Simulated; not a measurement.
How much do the gradients of MoS2 depend on the method?

Cell: a Materials Project structure (computed, not necessarily an observed phase) whose atoms were relaxed with PBE, the cell held.

Space group P6_3/mmc (No. 194); a = 3.1854, c = 13.1784 Å, γ = 120.00°.

| site | Wyckoff | site symmetry | x | y | z |
| --- | --- | --- | --- | --- | --- |
| Mo | 2b | -6m2 | 0.0000 | 0.0000 | 0.2500 |
| S | 4f | 3m. | 0.3333 | 0.6667 | 0.3684 |

One atom of each set is listed.

First run. Level of theory: DFT, PBE, plane waves and PAW, scalar-relativistic, collinear spin, 420 eV cutoff, Γ-centred 11×11×3 k-points, Fermi–Dirac smearing 0.02 eV. Start moments as typed (μB): 2 on each Mo, none on the rest.

```json
{"site": "Mo", "V_zz (10²¹ V/m²)": "-7.65", "η": "0.00"}
{"site": "S", "V_zz (10²¹ V/m²)": "-5.59", "η": "0.00"}
```

Second run. The same atoms and settings, except that the functional is LDA.

(1) What does the second run give?

Results:

(1) 

```tsv
site	V_zz	η	change of V_zz
Mo	-7.75	0.00	-0.10
S	-5.62	0.00	-0.03
```

The largest change of V_zz is on Mo, from -7.65 to -7.75. In per cent, |V_zz| changes by +1 on Mo, +1 on S (all sites that start above 0.5).

The start moments die out, and the run ends without spin.
For the first run: Without spin–orbit coupling (the program notes it for Mo) the gradients can shift by some per cent, and by up to a factor of two, as the program warns.
For the second run: At this cell the LDA pressure is -6 GPa, so with LDA the cell would shrink if it were relaxed. The largest force is 0.5 eV/Å, so the atoms aren't at the calculated equilibrium and relaxing them would move these values. Without spin–orbit coupling (the program notes it for Mo) the gradients can shift by some per cent, and by up to a factor of two, as the program warns.

Timing: of two timed runs behind this (inputs of 6 atoms), the shorter took 7.8 s of wall time and the longer 20 s, on 4 threads of Intel Xeon Platinum 8259CL (Skylake/Cascade Lake). Launch command: `dft run input.yaml --threads 4 --pin off --max-ram 10240MiB --backend cpu --events-out ev --progress --plain --runs-dir out`. The hosts were shared with other jobs. The program was a development build.
